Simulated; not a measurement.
A starting guess for W:

```yaml
crystal:
  lattice:
    - [-1.57750, 1.57750, 1.57750]
    - [1.57750, -1.57750, 1.57750]
    - [1.57750, 1.57750, -1.57750]
  atoms:
    - { symbol: W, position: [0.00000, 0.00000, 0.00000] }
```

Q: What pressure does DFT-r²SCAN+D4 with PAW potentials find here?

A: 2.7 GPa.

Q: Cell and atoms are relaxed under the start's symmetry. What changes?

A: The volume grows by 0.8 % and the energy changes by -1 meV/atom; space group Im-3m. Structure at the end of this first relaxation, on a 15×15×15 k-mesh:
```yaml
crystal:
  lattice:
    - [-1.58166, 1.58166, 1.58166]
    - [1.58166, -1.58166, 1.58166]
    - [1.58166, 1.58166, -1.58166]
  atoms:
    - { symbol: W, position: [0.00000, 0.00000, 0.00000] }
```

The cell was relaxed with r²SCAN+D4 under the symmetry of its start. No spin polarisation was allowed. The pairwise dispersion correction was not fitted to metals. Spin–orbit coupling is left out wherever it is not named.

Potentials: the earlier of the program's two PAW sets. The files were generated under PBE; for other functionals the program regenerates the frozen cores, and for LDA and PBEsol the local potential too.
